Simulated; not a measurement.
AgI:
```cif
data_Ag2I2
_chemical_formula_sum 'Ag2 I2'
_space_group_name_H-M_alt 'P63mc'
_space_group_IT_number 186
_space_group_name_Hall 'P 6c -2c'
_cell_length_a 4.65026
_cell_length_b 4.65026
_cell_length_c 7.59545
_cell_angle_alpha 90.000
_cell_angle_beta 90.000
_cell_angle_gamma 120.000
loop_
_atom_site_label
_atom_site_type_symbol
_atom_site_symmetry_multiplicity
_atom_site_Wyckoff_symbol
_atom_site_fract_x
_atom_site_fract_y
_atom_site_fract_z
_atom_site_occupancy
Ag1 Ag 2 b 0.33333 0.66667 0.00238 1
I1 I 2 b 0.33333 0.66667 0.37752 1
```

Relaxed with r²SCAN.

**Question.** Decompose the optical modes at the zone centre into irreducible representations, and say which are infrared and Raman allowed.

**Answer.** Point group 6mm: Γ_opt = A1 + 2B1 + E1 + 2E2. Infrared: A1, E1. Raman: A1, E1, E2.

**Question.** Assign frequencies (DFPT, the unnamed program at the r²SCAN level (PAW); without the LO–TO term).

**Answer.** E2 18, B1 72, A1 96, E1 97, E2 103, B1 116 cm⁻¹.

Subscripts of B labels follow the axes of the standard setting.

Space group P6_3mc (wurtzite). The r²SCAN relaxation kept the symmetry of its start; of distortions, only those at the zone centre were tested. The run is not spin-polarised. Scalar-relativistic: spin–orbit coupling is off unless named, which matters more the heavier the elements.

Potentials: the earlier of the program's two PAW sets.
